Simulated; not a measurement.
A relaxation computed with an electronic-structure code, from input to last step.

```yaml
crystal:
  lattice:
    - [2.5548178713, 1.4750247857, 6.1946344428]
    - [-2.5548178713, 1.4750247857, 6.1946344428]
    - [0.0, -2.9500495714, 6.1946344428]
  atoms:
    - { symbol: Ta, position: [0.0, 0.0, 0.0] }
    - { symbol: Ta, position: [0.21858913, 0.21858913, 0.21858913] }
    - { symbol: Ta, position: [0.78141087, 0.78141087, 0.78141087] }
    - { symbol: Co, position: [0.5, 0.5, 0.0] }
    - { symbol: Co, position: [0.0, 0.5, 0.5] }
    - { symbol: Co, position: [0.5, 0.0, 0.5] }
    - { symbol: Co, position: [0.71380812, 0.24226169, 0.71380812] }
    - { symbol: Co, position: [0.71380812, 0.71380812, 0.24226169] }
    - { symbol: Co, position: [0.24226169, 0.71380812, 0.71380812] }
    - { symbol: Co, position: [0.75773831, 0.28619188, 0.28619188] }
    - { symbol: Co, position: [0.28619188, 0.75773831, 0.28619188] }
    - { symbol: Co, position: [0.28619188, 0.28619188, 0.75773831] }
basis:
  ecutwfc: 420
kpoints:
  mp_grid: { grid: [6, 6, 6] }
hamiltonian:
  xc: pbe
scf:
  occupations: { method: gaussian, width: 0.1 }
  lower_state_search: "off"
output:
  forces: true
  stress: true
  eigenvalues: true
relax:
  adjacent_minimum: "off"
  f_tol: 0.04
  max_steps: 70
  cell: { stress_tol: 0.4 }
```

```bash
dft run input.yaml --threads 4 --pin off --max-ram 8192MiB --backend cpu --events-out ev --progress --plain --runs-dir out
```

Theory: DFT PBE, scalar-relativistic, plane waves, PAW.

Of 5 frames 5 are shown, positions in Å and forces in eV/Å; the SCF threshold varies from step to step. Steps run on the plane waves of an earlier cell, with a Pulay correction in the pressure. The basis is chosen afresh for the last frame, the zero of the energies, and at times for earlier ones too; energy and pressure step there, also at an unchanged geometry. Spin polarisation was left out; whether the Co atoms would carry moments isn't shown by this run.

```xyz
12
Lattice="2.5548 1.4750 6.1946 -2.5548 1.4750 6.1946 0.0000 -2.9501 6.1946" Properties=species:S:1:pos:R:3:forces:R:3 pbc="T T T" step=1 free_energy_over_end_meV_per_atom=7.43 pressure_GPa=7.38
Ta    0.0000    0.0000    0.0000    0.0000    0.0000    0.0000
Ta    0.0000    0.0000    4.0622    0.0000    0.0000   -0.0061
Ta    0.0000    0.0000   14.5217    0.0000    0.0000    0.0061
Co    0.0000    1.4750    6.1946    0.0000    0.0000    0.0000
Co   -1.2774   -0.7375    6.1946    0.0000    0.0000    0.0000
Co    1.2774   -0.7375    6.1946    0.0000    0.0000    0.0000
Co    1.2047   -0.6955   10.3443    0.0576   -0.0333   -0.0074
Co    0.0000    1.3911   10.3443    0.0000    0.0665   -0.0074
Co   -1.2047   -0.6955   10.3443   -0.0576   -0.0333   -0.0074
Co    1.2047    0.6955    8.2396    0.0576    0.0333    0.0074
Co   -1.2047    0.6955    8.2396   -0.0576    0.0333    0.0074
Co    0.0000   -1.3911    8.2396    0.0000   -0.0665    0.0074
12
Lattice="2.5782 1.4885 6.2406 -2.5782 1.4885 6.2406 0.0000 -2.9770 6.2406" Properties=species:S:1:pos:R:3:forces:R:3 pbc="T T T" step=2 free_energy_over_end_meV_per_atom=0.54 pressure_GPa=0.53
Ta    0.0000    0.0000    0.0000    0.0000    0.0000    0.0000
Ta    0.0000    0.0000    4.0900    0.0000    0.0000   -0.0145
Ta    0.0000    0.0000   14.6319    0.0000    0.0000    0.0145
Co    0.0000    1.4885    6.2406    0.0000    0.0000    0.0000
Co   -1.2891   -0.7443    6.2406    0.0000    0.0000    0.0000
Co    1.2891   -0.7443    6.2406    0.0000    0.0000    0.0000
Co    1.2119   -0.6997   10.4214    0.0985   -0.0569   -0.0054
Co    0.0000    1.3994   10.4214    0.0000    0.1138   -0.0054
Co   -1.2119   -0.6997   10.4214   -0.0985   -0.0569   -0.0054
Co    1.2119    0.6997    8.3005    0.0985    0.0569    0.0054
Co   -1.2119    0.6997    8.3005   -0.0985    0.0569    0.0054
Co    0.0000   -1.3994    8.3005    0.0000   -0.1138    0.0054
12
Lattice="2.5792 1.4891 6.2464 -2.5792 1.4891 6.2464 0.0000 -2.9782 6.2464" Properties=species:S:1:pos:R:3:forces:R:3 pbc="T T T" step=3 free_energy_over_end_meV_per_atom=0.37 pressure_GPa=0.08
Ta    0.0000    0.0000    0.0000    0.0000    0.0000    0.0000
Ta    0.0000    0.0000    4.0942    0.0000    0.0000   -0.0059
Ta    0.0000    0.0000   14.6449    0.0000    0.0000    0.0059
Co    0.0000    1.4891    6.2464    0.0000    0.0000    0.0000
Co   -1.2896   -0.7445    6.2464    0.0000    0.0000    0.0000
Co    1.2896   -0.7445    6.2464    0.0000    0.0000    0.0000
Co    1.2153   -0.7017   10.4306    0.0490   -0.0283   -0.0038
Co    0.0000    1.4033   10.4306    0.0000    0.0566   -0.0038
Co   -1.2153   -0.7017   10.4306   -0.0490   -0.0283   -0.0038
Co    1.2153    0.7017    8.3086    0.0490    0.0283    0.0038
Co   -1.2153    0.7017    8.3086   -0.0490    0.0283    0.0038
Co    0.0000   -1.4033    8.3086    0.0000   -0.0566    0.0038
12
Lattice="2.5793 1.4892 6.2473 -2.5793 1.4892 6.2473 0.0000 -2.9783 6.2473" Properties=species:S:1:pos:R:3:forces:R:3 pbc="T T T" step=4 free_energy_over_end_meV_per_atom=0.33 pressure_GPa=0.01
Ta    0.0000    0.0000    0.0000    0.0000    0.0000    0.0000
Ta    0.0000    0.0000    4.0959    0.0000    0.0000   -0.0016
Ta    0.0000    0.0000   14.6461    0.0000    0.0000    0.0016
Co    0.0000    1.4892    6.2473    0.0000    0.0000    0.0000
Co   -1.2896   -0.7446    6.2473    0.0000    0.0000    0.0000
Co    1.2896   -0.7446    6.2473    0.0000    0.0000    0.0000
Co    1.2184   -0.7034   10.4314   -0.0012    0.0007    0.0000
Co    0.0000    1.4069   10.4314    0.0000   -0.0014    0.0000
Co   -1.2184   -0.7034   10.4314    0.0012    0.0007    0.0000
Co    1.2184    0.7034    8.3105   -0.0012   -0.0007    0.0000
Co   -1.2184    0.7034    8.3105    0.0012   -0.0007    0.0000
Co    0.0000   -1.4069    8.3105    0.0000    0.0014    0.0000
12
Lattice="2.5793 1.4892 6.2473 -2.5793 1.4892 6.2473 0.0000 -2.9783 6.2473" Properties=species:S:1:pos:R:3:forces:R:3 pbc="T T T" step=5 free_energy_over_end_meV_per_atom=0.00 pressure_GPa=0.06
Ta    0.0000    0.0000    0.0000    0.0000    0.0000    0.0000
Ta    0.0000    0.0000    4.0959    0.0000    0.0000   -0.0016
Ta    0.0000    0.0000   14.6461    0.0000    0.0000    0.0016
Co    0.0000    1.4892    6.2473    0.0000    0.0000    0.0000
Co   -1.2896   -0.7446    6.2473    0.0000    0.0000    0.0000
Co    1.2896   -0.7446    6.2473    0.0000    0.0000    0.0000
Co    1.2184   -0.7034   10.4314   -0.0010    0.0006    0.0000
Co    0.0000    1.4069   10.4314    0.0000   -0.0012    0.0000
Co   -1.2184   -0.7034   10.4314    0.0010    0.0006    0.0000
Co    1.2184    0.7034    8.3105   -0.0010   -0.0006    0.0000
Co   -1.2184    0.7034    8.3105    0.0010   -0.0006    0.0000
Co    0.0000   -1.4069    8.3105    0.0000    0.0012    0.0000
```

It took 37 s on 4 threads of AMD EPYC 7B13 (Zen 3) (shared host), peak memory 1 GiB.

The k mesh is coarse. Spin–orbit coupling is left out, which can shift energies with elements as heavy as these.